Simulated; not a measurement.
Input:

Input:
```yaml
crystal:
  lattice:
    - [0.0, 3.04, 3.04]
    - [3.04, 0.0, 3.04]
    - [3.04, 3.04, 0.0]
  atoms:
    - { symbol: Sr, position: [0.0, 0.0, 0.0] }
kpoints:
  mp_grid: { grid: [12, 12, 12] }
hamiltonian:
  xc: r2scan
  dispersion: d4
  pseudopotentials: { kind: paw }
scf:
  occupations: { method: gaussian, width: 0.1 }
relax:
  f_tol: 0.01
  max_steps: 60
  cell: { stress_tol: 0.004 }
output: { eigenvalues: true }
```

Output (shortened):

```
Pseudopotential: Sr, paw, valence charge 10
Functional definition: r2SCAN
Crystal: 1 atoms, lattice volume = 56.189 Å³
Basis set: ecut = 500 eV, 1411 PW (Γ), exchange–correlation on 128×128×128 points (64 copies of the dense FFT grid, shifted against one another)
Bands: 9, of which v1, the nominal top of the filled ones, is band 5 counted from 1 (4 counted from 0)
Symmetry: 48 space group operations
Space group: Fm-3m (ITA 225), of the structure as read, at distance tolerance 3.8e-5 Å
k-points: 72 of 1728
SCF iter   1: F=—  HF=-3555.135318 eV  |F-HF|=—  |Δ(HF+E_count)|=         —  Δρ=2.64e-3  dr2=5.98e-3  dr2_τ=2.08e-3  ethr=1.77e-3  ⟨swp⟩=6.3  Hψ=5840  notcnv=0
preconditioner: auto → none
SCF iter   2: F=—  HF=-3555.156682 eV  |F-HF|=—  |Δ(HF+E_count)|=   2.14e-2  Δρ=1.99e-3  dr2=3.17e-3  dr2_τ=8.81e-5  ethr=5.98e-5  ⟨swp⟩=2.3  Hψ=1818  notcnv=0
SCF iter   3: F=—  HF=-3555.157212 eV  |F-HF|=—  |Δ(HF+E_count)|=   5.31e-4  Δρ=5.40e-4  dr2=4.26e-4  dr2_τ=4.21e-5  ethr=3.17e-5  ⟨swp⟩=2.0  Hψ=896  notcnv=0
SCF iter   4: F=—  HF=-3555.157094 eV  |F-HF|=—  |Δ(HF+E_count)|=   1.18e-4  Δρ=4.01e-4  dr2=2.70e-5  dr2_τ=4.51e-6  ethr=4.26e-6  ⟨swp⟩=2.5  Hψ=991  notcnv=0
SCF iter   5: F=—  HF=-3555.157118 eV  |F-HF|=—  |Δ(HF+E_count)|=   2.43e-5  Δρ=1.55e-4  dr2=4.52e-6  dr2_τ=3.20e-6  ethr=2.70e-7  ⟨swp⟩=2.5  Hψ=949  notcnv=0
SCF iter   6: F=—  HF=-3555.157125 eV  |F-HF|=—  |Δ(HF+E_count)|=   7.37e-6  Δρ=4.67e-5  dr2=4.29e-7  dr2_τ=4.08e-8  ethr=4.52e-8  ⟨swp⟩=3.0  Hψ=965  notcnv=0
SCF iter   7: F=-3555.157126 eV  HF=-3555.157126 eV  |F-HF|=4.26e-9  |Δ(HF+E_count)|=   3.68e-7  Δρ=5.94e-6  dr2=6.38e-9  dr2_τ=6.80e-10  ethr=1.00e-9  ⟨swp⟩=7.0  Hψ=3734  notcnv=0
SCF 1 converged in 7 iterations: F = -3555.157126 eV  dr2 = 6.38e-9
relax step   1: F+E_penalty+E_count = -3555.15712581 eV  Δ(F+E_penalty+E_count) = +0.000e0 eV  max|allowed force component| = 0.000e0 eV/Å  Δτ_max = 0.0000 Å  P = -0.006 GPa  Ω = 56.189 Å³  (7 SCF iters, dr2 threshold 1.00e-7 eV, accepted)
Crystal: 1 atoms, lattice volume = 56.180 Å³
iter 1 solved again at ethr=5.64e-11 eV; its pass at ethr=3.10e-3 eV (dr2=5.64e-9 eV) is discarded
SCF iter   1: F=—  HF=-3555.157126 eV  |F-HF|=—  |Δ(HF+E_count)|=         —  Δρ=5.88e-6  dr2=6.56e-9  dr2_τ=1.04e-7  ethr=5.64e-11  ⟨swp⟩=3.4  Hψ=6249  notcnv=0
preconditioner: auto → none
SCF iter   2: F=—  HF=-3555.157127 eV  |F-HF|=—  |Δ(HF+E_count)|=   3.83e-7  Δρ=3.57e-6  dr2=3.41e-9  dr2_τ=4.84e-10  ethr=5.64e-11  ⟨swp⟩=2.2  Hψ=1029  notcnv=0
SCF iter   3: F=—  HF=-3555.157127 eV  |F-HF|=—  |Δ(HF+E_count)|=   1.49e-9  Δρ=7.33e-7  dr2=1.48e-10  dr2_τ=4.39e-11  ethr=3.41e-11  ⟨swp⟩=2.9  Hψ=1003  notcnv=0
SCF iter   4: F=-3555.157127 eV  HF=-3555.157127 eV  |F-HF|=1.14e-11  |Δ(HF+E_count)|=  4.55e-13  Δρ=1.59e-7  dr2=1.47e-11  dr2_τ=1.26e-12  ethr=1.00e-12  ⟨swp⟩=4.9  Hψ=2108  notcnv=0
SCF 2 converged in 4 iterations: F = -3555.157127 eV  dr2 = 1.47e-11
relax step   2: F+E_penalty+E_count = -3555.15712683 eV  Δ(F+E_penalty+E_count) = -1.025e-6 eV  max|allowed force component| = 0.000e0 eV/Å  Δτ_max = 0.0000 Å  P = -0.004 GPa  Ω = 56.180 Å³  energy of the carried Pulay correction = +7.509e-7 eV  (4 SCF iters, …
Crystal: 1 atoms, lattice volume = 56.180 Å³
iter 1 solved again at ethr=1.87e-7 eV; its pass at ethr=3.10e-3 eV (dr2=1.87e-5 eV) is discarded
SCF iter   1: F=—  HF=-3555.157128 eV  |F-HF|=—  |Δ(HF+E_count)|=         —  Δρ=7.14e-7  dr2=1.87e-10  dr2_τ=4.72e-11  ethr=1.87e-7  ⟨swp⟩=4.0  Hψ=8199  notcnv=0
preconditioner: auto → none
SCF iter   2: F=—  HF=-3555.157127 eV  |F-HF|=—  |Δ(HF+E_count)|=   1.50e-6  Δρ=3.52e-7  dr2=4.16e-11  dr2_τ=4.11e-11  ethr=1.87e-12  ⟨swp⟩=3.7  Hψ=1522  notcnv=0
SCF iter   3: F=—  HF=-3555.157127 eV  |F-HF|=—  |Δ(HF+E_count)|=  9.09e-12  Δρ=1.93e-7  dr2=1.02e-11  dr2_τ=4.88e-12  ethr=4.16e-13 (applied; sched 1.00e-12)  ⟨swp⟩=2.0  Hψ=967  notcnv=0
SCF iter   4: F=—  HF=-3555.157127 eV  |F-HF|=—  |Δ(HF+E_count)|=  4.55e-13  Δρ=1.42e-8  dr2=1.15e-13  dr2_τ=2.93e-14  ethr=1.02e-13 (applied; sched 1.00e-12)  ⟨swp⟩=2.0  Hψ=946  notcnv=0
SCF iter   5: F=-3555.157127 eV  HF=-3555.157127 eV  |F-HF|=4.09e-12  |Δ(HF+E_count)|=    0.00e0  Δρ=1.26e-8  dr2=5.44e-14  dr2_τ=1.88e-14  ethr=1.00e-12  ⟨swp⟩=6.5  Hψ=3260  notcnv=0
SCF 3 converged in 5 iterations: F = -3555.157127 eV  dr2 = 5.44e-14
relax step   3: F+E_penalty+E_count = -3555.15712683 eV  Δ(F+E_penalty+E_count) = -8.640e-12 eV  max|allowed force component| = 0.000e0 eV/Å  Δτ_max = 0.0000 Å  P = -0.004 GPa  Ω = 56.180 Å³  stress off target by 3.83e-3 GPa  SCF on the basis re-selected at …
basis re-selected at this cell: Δ(F+E_penalty+E_count) = -8.640e-12 eV, ΔP = +0.000 GPa vs the last step
SCF converged after 5 iterations
Stability not checked: this state was not tested for a lower state beside it, because too few of the mixer's solves of this state at the end of the SCF gave a …
Free energy (F): -3555.157127 eV
Harris-Foulkes:  -3555.157127 eV  (|F-HF|=4.09e-12)
Internal energy: -3555.148181 eV  (E = F + TS)
E sigma→0 (E₀):  -3555.152654 eV
Entropy (-TS):   -0.008946 eV (-8.946 meV/atom)
Fermi energy:    4.924682 eV
--- Per-component energies (eV) ---
  E_band       = -145.025205
  E_kinetic    = 241.765567
  E_local      = -775.800919  (includes V_loc(G=0)·N_el)
  E_nonlocal   = 202.109493
  E_hartree    = 196.687794
  E_xc         = -161.042001
  E_vxc        = -174.107219  (∫ρ·V_xc dr)
  E_paw        = -2715.720046  (= ΣΔE_a)
  E_vpaw       = -41.693221  (= ΣTr[D̂ρ^β])
  E_aug_tail   = -0.000001  (compensation charges beyond the density's cutoff)
  E_vtau       = 9.325503  (kinetic-family band-sum trace: ∫τ·v_τ [+ j·A + Jᵃ·Aᵃ] dr)
  E_ewald      = -542.960389
  E_disp       = -0.041643  (pairwise vdW)
  E_core_change = -0.146037  (= ΣΔE_core)
  E_smearing   = -0.008946  (= −TS)
  E_closure    = 0.000000  (closes the sum)
  Σ components = -3555.157127   (vs F -3555.157127, Δ=0.00e0)
  [band-id]    e_kinetic+e_local+e_nonlocal+2·e_hartree+e_vxc+e_vpaw+e_augmentation_tail+e_vtau = -145.025209   (vs E_band -145.025205, Δ=-4.07e-6)
--- Forces (eV/Å), atoms counted from 1 ---
  atom   1  Sr     0.00000000     0.00000000     0.00000000
  max |Σ_I F_I| component: 0.0 eV/Å
--- Stress (GPa, compression-positive) ---
       -0.003832       0.000000       0.000000
        0.000000      -0.003832       0.000000
        0.000000       0.000000      -0.003832
  P = ⅓ Tr σ = -0.0038 GPa (-0.038 kbar)
--- Band table (eV; the first three rows and the last of 72) ---
  k-point 0: bands = ["-33.0399", "-14.3024", "-14.3024", "-14.3024", "1.1294", "7.6367", "7.6367", "7.6367", "9.1588"]
  k-point 1: bands = ["-33.0390", "-14.3156", "-14.3041", "-14.3041", "1.2450", "7.4344", "7.6903", "7.6903", "9.0804"]
  k-point 2: bands = ["-33.0364", "-14.3516", "-14.3089", "-14.3089", "1.5818", "6.9572", "7.7918", "7.7918", "8.9675"]
  k-point 71: bands = ["-33.0214", "-14.4278", "-14.4278", "-14.3738", "5.0551", "5.6337", "5.6337", "7.5148", "10.5413"]
--- Relaxed structure (2 steps of the walk, 2 accepted, 1 SCFs on fresh bases) ---
  F+E_penalty+E_count = -3555.15712683 eV   max|allowed force component| = 0.000e0 eV/Å   (the final SCF, on the basis selected at the relaxed cell)
  cell:  # Å, volume = 56.1798 Å³
    - [0.0, 3.0398344796000205, 3.0398344796000205]
    - [3.0398344796000205, 0.0, 3.0398344796000205]
    - [3.0398344796000205, 3.0398344796000205, 0.0]
  atoms:
    - { symbol: Sr, position: [0.0, 0.0, 0.0] }
```

Cost: around 15 core-seconds (rough) on shared cores.

The r²SCAN+D4 relaxation kept the symmetry of its start. The pairwise dispersion correction was not fitted to metals. Spin–orbit coupling is left out wherever it is not named.

Potentials: the later of the program's two PAW sets.

The program is a plane-wave DFT code.
